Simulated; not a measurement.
Here is the system:

SnTe:
```xyz
2
Lattice="0.0000 3.2047 3.2047 3.2047 0.0000 3.2047 3.2047 3.2047 0.0000" Properties=species:S:1:pos:R:3 pbc="T T T"
Sn     0.0000     0.0000     0.0000
Te     3.2047     3.2047     3.2047
```

This is the PBE-relaxed structure.

### Question
All from PBE in a plane-wave PAW code, unless another level is named. Estimate the band gap.

### Answer
0.05 eV (direct).

### Question
What about the formation energy from the elements (no fitted shifts)?

### Answer
-0.29 eV/atom.

### Question
And the valence-band maximum?

### Answer
at L.

Space group Fm-3m (rock salt). The cell was relaxed with PBE under the symmetry of its start. The references are the lowest solids computed at this level, not always the standard phases. Scalar-relativistic: spin–orbit coupling is off unless named, which matters more the heavier the elements.

Potentials: the later of the program's two PAW sets.
